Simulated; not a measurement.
**Field gradients of SnO2 with nitrogen replacing O from run to run**

Cell of run 1: a supercell of SnO2 (rutile type, P4_2/mnm) built from a refined structure from the COD, with all atoms left at the host's positions.

```cif
data_Sn8NO15
_symmetry_space_group_name_H-M 'Fmm2'
_symmetry_Int_Tables_number 42
_cell_length_a 6.3730
_cell_length_b 13.4011
_cell_length_c 13.4011
_cell_angle_alpha 90.000
_cell_angle_beta 90.000
_cell_angle_gamma 90.000
loop_
_atom_site_label
_atom_site_type_symbol
_atom_site_symmetry_multiplicity
_atom_site_Wyckoff_symbol
_atom_site_fract_x
_atom_site_fract_y
_atom_site_fract_z
Sn1 Sn 4 a 0.0000 0.0000 0.0000
Sn2 Sn 4 a 0.5000 0.0000 0.0000
Sn3 Sn 8 c 0.0000 0.7500 0.7500
Sn5 Sn 8 d 0.7500 0.0000 0.7500
Sn7 Sn 8 b 0.7500 0.2500 0.0000
N N 4 a 0.0000 0.0000 0.8465
O10 O 4 a 0.5000 0.0000 0.8465
O11 O 8 c 0.0000 0.7500 0.5965
O13 O 16 e 0.7500 0.8465 0.7500
O15 O 16 e 0.7500 0.0964 0.0000
O17 O 4 a 0.0000 0.0000 0.6536
O18 O 4 a 0.5000 0.0000 0.6536
O19 O 8 c 0.5000 0.7500 0.9036
```

One atom of each set is listed; the run and its k-mesh use a cell of 24 atoms with edges of 7.42, 7.42, 7.42 Å.

Relaxed positions (PBE, cell held):

Sn1 (0.0000, 0.0000, 0.0029)
Sn2 (0.5000, 0.0000, 0.9984)
Sn3 (0.0000, 0.7493, 0.7497)
Sn5 (0.7498, 0.0000, 0.7489)
Sn7 (0.7500, 0.2500, 0.0000)
N (0.0000, 0.0000, 0.8489)
O10 (0.5000, 0.0000, 0.8464)
O11 (0.0000, 0.7487, 0.5973)
O13 (0.7510, 0.8470, 0.7497)
O15 (0.7491, 0.0978, 0.0011)
O17 (0.0000, 0.0000, 0.6505)
O18 (0.5000, 0.0000, 0.6533)
O19 (0.5000, 0.7493, 0.9024)

All runs are DFT with the program (plane waves and PAW, scalar-relativistic unless spin–orbit coupling is named, Γ-centred meshes, Fermi–Dirac smearing where given) in this cell. Start moments of run 1 as typed (μB): 1 on each N, none on the rest.

Run 1: PBE, with a start moment, atoms at the host's positions; 420 eV, 4×4×4 k-points, smearing 0.01 eV.
Run 2: PBE, with a start moment, atoms relaxed; 420 eV, 4×4×4 k-points, smearing 0.01 eV.
Run 3: r2SCAN, with a start moment, at the relaxed atoms; 500 eV, 4×4×4 k-points, smearing 0.01 eV.

| run | Sn1 V_zz (η) | Sn5 V_zz (η) | Sn7 V_zz (η) | N V_zz (η) | absolute moment (μB) |
| --- | --- | --- | --- | --- | --- |
| 1 | 9.01 (0.47) | -9.56 (0.02) | 5.54 (0.95) | 7.67 (0.06) | 1.1 |

The results of the other runs, out of order. V_zz in 10²¹ V/m²; 4 of the 13 sets of like atoms are followed.

```csv
result,Sn1 V_zz (η),Sn5 V_zz (η),Sn7 V_zz (η),N V_zz (η),absolute moment (μB)
A,9.61 (0.87),-7.59 (0.36),6.08 (0.22),8.31 (0.12),1.1
B,9.66 (0.88),-7.79 (0.34),6.12 (0.24),7.56 (0.16),1.1
```

Task: Which result belongs to which run?

Result: A is run 3, B is run 2. Taken one at a time, the positions of the atoms (as given or relaxed) move the tensors on these sites by up to 2.46 (largest principal value of the change, on Sn1), the functional (r2SCAN with its higher cutoff) by 0.75 (N).

The defect repeats with the cell of 24 atoms, so it feels its images: sites between two images don't show the values beside a lone defect, and zeros or small values of η there can come from the images' arrangement. Sn carries a gradient in the pure host already, so the values there aren't the defect's effect alone. Without spin–orbit coupling (the program notes it for Sn) the gradients can shift by some per cent, and by up to a factor of two, as the program warns. The relaxation keeps the site symmetry mm2 of the start, so the impurity can move only along its axis; a start off the site could end lower. Without spin–orbit coupling (the program notes it for Sn) the gradients can shift by some per cent, and by up to a factor of two, as the program warns. With these PAW files V_zz is typically within 2 to 3 % of all-electron values, but misses above 10 % occur on Sn. In run 3 the program didn't check the stability of the electronic state in full, so a lower one may lie near. In run 1 the atoms aren't at the calculated equilibrium (largest force 0.85 eV/Å). The cell keeps the host's lattice, at a calculated pressure of 13, 13, 5 GPa in runs 1, 2, 3.

Run times: 3 timed runs behind this (inputs of 24 atoms) needed 68 s to 2.6 min of wall time each, on 4 threads of Arm Neoverse V2. Launch command: `dft run input.yaml --threads 4 --pin off --max-ram 8192MiB --backend cpu --events-out ev --progress --plain --runs-dir out`. The machines were shared, and the program was a development build.
